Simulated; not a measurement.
Question: Name crystals whose computed values (plane-wave PAW PBE) fall in these windows: gap (eV) 3.7 to 5.2; electron conductivity mass (mₑ) 0.28 to 0.39.

Answer: 

```tsv
crystal	gap (eV)	electron conductivity mass (mₑ)
MgO, rock salt	4.46	0.34
BN, zinc blende	4.46	0.39
AlN, rock salt	4.44	0.39
AlN, wurtzite	4.04	0.29
```
Others may fit too.

Not the usual ambient phase: AlN, rock salt. All cells were relaxed under the symmetry of their starts (and spin orders); stability against distortions was not tested throughout.

Potentials: the earlier of the program's two PAW sets.
